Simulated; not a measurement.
Input:

InAs:
```xyz
2
Lattice="3.4961 2.0481 0.0000 -3.4961 2.0481 0.0000 -2.2932 0.0000 3.3186" Properties=species:S:1:pos:R:3 pbc="T T T"
In    -1.1466     2.0481     1.6593
As     0.0000     0.0000     0.0000
```

This is the PBE-relaxed structure.

Question: All from plane-wave PAW PBE, unless another level is named. Give the highest zone-centre frequency.

Answer: 109 cm⁻¹.

Question: And the Young's modulus?

Answer: 68.2 GPa (Hill average for a polycrystal; in a metallic state like this one, shear constants and so this value depend on the k-mesh and smearing).

Space group C2/m. The cell was constructed by filling another structure type with these elements, and it relaxed to a slightly distorted rocksalt structure, the type that InAs takes under pressure. It is not the phase usual at ambient conditions (space group No. 216). The cell lies close to the cubic rocksalt structure (Fm-3m), so the lower symmetry may be a remainder of the relaxation. The cell keeps a stress of up to 0.3 GPa. The cell was relaxed with PBE under the symmetry of its start; of distortions, only those at the zone centre were tested. As this level gives no gap, phonon frequencies hold no LO–TO term and depend on the k-mesh and smearing (Fermi–Dirac, 0.1 eV here).

Potentials: the later of the program's two PAW sets.
